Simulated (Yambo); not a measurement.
Yambo run on Mg$_{2}$SeS (space group P-4m2, No. 115). The wavefunctions are norm-conserving PBE (stringent potentials; Quantum ESPRESSO, 104 Ry, scalar-relativistic) ones on a 4×4×2 mesh (25 occupied bands); a = 4.098 Å, b = 4.098 Å, c = 5.787 Å, α = 90.00°, β = 90.00°, γ = 90.00°.

Yambo input:

```
rim_cut
gw0
dyson
el_el_corr
HF_and_locXC
ppa
em1d
RandQpts= 1000000
RandGvec= 1 Ry
EXXRLvcs= 104 Ry
VXCRLvcs= 416 Ry
Chimod= "HARTREE"
% BndsRnXp
 18 | 174 |
%
NGsBlkXp= 12 Ry
% LongDrXp
 1.0 | 1.0 | 1.0 |
%
PPAPntXp= 27.2114 eV
% GbndRnge
 1 | 174 |
%
GTermKind= "BG"
DysSolver= "n"
ExtendOut
% QPkrange
 1 | 1 | 25 | 26 |
%
```

k points by index: 1 = Γ.

The o-*.qp file then holds:

```
#    K-point    Band    Eo [eV]    E [eV]    E-Eo [eV]    Vxc [eV]    Vnlxc [eV]    Sc|Eo [eV]    Sc|E [eV]    dSc/dw|Eo [eV]    Re(Z)    Im(Z)
#
    1    25    0.000000    -1.076062    -1.076062    -13.59701    -16.50787    1.550914    1.834795    -7.177895    0.791272    -0.001604
    1    26    2.852197    3.245045    0.392848    -9.066534    -5.329374    -3.259144    -3.344311    -5.897325    0.821877    -0.001439
```
(The two width columns are left out.) Convergence of these settings isn't established.

Spin-orbit coupling is not included.

Geometry relaxed with PBEsol.

The structure is a Materials Project entry; no match was found in the copy of COD used, and its stability was not checked.
